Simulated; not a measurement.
Stress against strain in Ge

```
CELL_PARAMETERS angstrom
3.99759 0.00000 0.00000
-1.99879 3.46201 0.00000
0.00000 0.00000 6.59938
ATOMIC_POSITIONS crystal
Ge 0.66667 0.33333 0.06290
Ge 0.33333 0.66667 0.56290
Ge 0.66667 0.33333 0.43710
Ge 0.33333 0.66667 0.93710
```

Atom numbers follow the list: Ge1, Ge2, Ge3, Ge4.

The cell is the one relaxed in the Materials Project (mp-1007760), not relaxed further here; entries there can be hypothetical.

Method: DFT, PBEsol, all-electron LAPW, scalar-relativistic.

The runs use a Γ-centred 11×11×6 k mesh, Fermi–Dirac smearing of 0.05 eV, basis error target 1 meV/atom, no spin polarisation.

The strain is applied along the Cartesian axes of the cell as listed (the other components stay zero). Fractional coordinates are held (clamped ions).

σ is the change of stress from the unstrained cell, whose pressure is -0.05 GPa (positive in compression); in σ tension is positive, so slopes are stress–strain coefficients at that pressure. In a metal the k mesh adds noise.

Only quantities that a quadratic follows smoothly over the whole series are listed; rougher ones are left out.

| εzz | σzz (GPa) | σxx (GPa) |
| --- | --- | --- |
| -0.0300 | -6.42 | -0.28 |
| -0.0200 | -4.05 | -0.17 |
| -0.0100 | -1.91 | -0.08 |
| 0.0000 | 0.00 | 0.00 |
| 0.0200 | 3.31 | 0.20 |
| 0.0300 | 4.72 | 0.31 |

Fit the series and read off the stiffness at zero strain.

Least-squares fits y = p0 + p1 x + p2 x² to the rows give σzz (GPa): p1 = 185, p2 = -960; σxx (GPa): p1 = 9.63, p2 = 8.6. So C33 = 185 GPa and C13 = 10 GPa, for these axes.

One run, at εzz = 0.0100, is withheld. Predict its row.

The fits give 1.77, 0.11; the run gave 1.74, 0.10.

Timing: 7 timed runs behind this (inputs of 4 atoms) took 73 s to 3 min of wall time each (median 78 s), on one thread of Arm Neoverse V2 or Intel Xeon Platinum 8375C (Ice Lake). Launch command: `dft run input.yaml --threads 1 --pin off --max-ram 6144MiB --backend cpu --events-out ev --progress --plain --runs-dir out`. The hosts were shared, so the times are rough. The program was a development build.
